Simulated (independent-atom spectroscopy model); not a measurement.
**CmAs: ion backscattering**

Material: CmAs, density 10.406 g/cm³ (from a cell in the Crystallography Open Database). Simulated ion backscattering from a thin film (Rutherford cross sections with L'Ecuyer screening, mean atomic weights, no energy loss or resonances); ideal resolution, and atoms about as light as the ion give no peak.

Input settings:

```yaml
task: "rbs"
elements: ["Cm", "As"]
counts: [1, 1]
density: 10.406   # g/cm^3
ion: "He"
ion_energy: 1.5   # MeV
scattering_angle: 165   # deg
```

Conditions: 1.5 MeV ⁴He ions, scattering angle 165°.

```csv
energy (keV),assignment,relative intensity,kinematic factor,cross section (b/sr)
1216,As,12.0,0.8104,2.56
1407,Cm,100.0,0.9383,21.3
```
